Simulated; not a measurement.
Level of theory: DFT PBEsol, scalar-relativistic, plane waves, PAW.

Plane waves to 420 eV, a k mesh through Γ of 6×6×6 on the computed 10-atom cell and Gaussian smearing (0.10 eV); no spin polarisation.

```
K Rh Au Br
1.0
     0.00000    5.57351    5.57351
     5.57351    0.00000    5.57351
     5.57351    5.57351    0.00000
K Rh Au Br
2 1 1 6
Cartesian
  8.3603 8.3603 8.3603
  2.7868 2.7868 2.7868
  0.0000 0.0000 0.0000
  5.5735 5.5735 5.5735
  2.5231 5.5735 5.5735
  5.5735 5.5735 2.5231
  8.6240 5.5735 5.5735
  5.5735 2.5231 5.5735
  5.5735 8.6240 5.5735
  5.5735 5.5735 8.6240
```

Task: Is this geometry at equilibrium? Which atom feels the largest force?

Result: It isn't. Atom 8 (Br) feels (0.00, 0.35, 0.00) eV/Å, 0.355 eV/Å in size, and symmetry-related atoms feel the same size.

Task: Give all forces and the stress.

Result:
| atom | Fx | Fy | Fz |
| --- | --- | --- | --- |
| K1 | 0.000 | 0.000 | 0.000 |
| K2 | 0.000 | 0.000 | 0.000 |
| Rh3 | 0.000 | 0.000 | 0.000 |
| Au4 | 0.000 | 0.000 | 0.000 |
| Br5 | 0.355 | 0.000 | 0.000 |
| Br6 | 0.000 | 0.000 | 0.355 |
| Br7 | -0.355 | 0.000 | 0.000 |
| Br8 | 0.000 | 0.355 | 0.000 |
| Br9 | 0.000 | -0.355 | 0.000 |
| Br10 | 0.000 | 0.000 | -0.355 |
Stress (GPa, compression positive):
```
-3.52  0.00  0.00
 0.00 -3.52  0.00
 0.00  0.00 -3.52
```

Spin–orbit coupling is left out, which can shift energies with elements as heavy as these.

Run time: the PBEsol single point behind this (10 atoms in its input) needed 35 s on 2 threads (processor not recorded). The command was `dft run input.yaml --threads 2 --pin off --max-ram 2662MiB --backend cpu --events-out ev --progress --plain --runs-dir out`. The program was a development build.
